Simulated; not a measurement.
Relaxed-ion elastic tensor of MnS (nearly rock salt, R-3m) in GPa (Voigt order), the unnamed program at the r²SCAN level (PAW); density 4.19 g/cm³, 17.25 Å³ per atom.

```
 150  50.0  53.2   2.0   0.0   0.0
50.0   150  53.2  -2.0   0.0   0.0
53.2  53.2   142   0.0   0.0   0.0
 2.0  -2.0   0.0  46.6   0.0   0.0
 0.0   0.0   0.0   0.0  46.6   2.0
 0.0   0.0   0.0   0.0   2.0  50.0
```

**Question.** Is the crystal mechanically stable?

**Answer.** Yes: the smallest eigenvalue of C is 45.6 GPa.

**Question.** Work out the Voigt, Reuss and Hill averages.

**Answer.** K_V = 83.9, K_R = 83.8, K_H = 83.9; G_V = 47.7, G_R = 47.5, G_H = 47.6 GPa.

**Question.** Give Young's modulus, Poisson's ratio, Pugh's ratio and the universal anisotropy index.

**Answer.** E = 9KG/(3K + G) = 120 GPa; ν = 0.26; K/G = 1.76 (near the Pugh limit of 1.75, no verdict); A_U = 5G_V/G_R + K_V/K_R − 6 = 0.02.

**Question.** Estimate the sound speeds and the Debye temperature.

**Answer.** v_l = √((K + 4G/3)/ρ) = 5930 m/s, v_t = √(G/ρ) = 3370 m/s, mean 3750 m/s; Θ = (h/k)(3n/4πV)^(1/3) v_m = 432 K.

The cell lies within 0.08 Å of space group Fm-3m (rock salt), so the lower symmetry may be a remainder of the relaxation or due to the spin order. The r²SCAN relaxation kept the symmetry of its start, as lowered by the spin order. Magnetic state: antiferromagnetic, chosen from 5 collinear starts compared on coarse meshes (ties went to the first, and starts can fall back to one state), not a proven ground state. Other orbital occupations within this spin state were not tried. No Hubbard U is applied.

Potentials: the later of the program's two PAW sets.
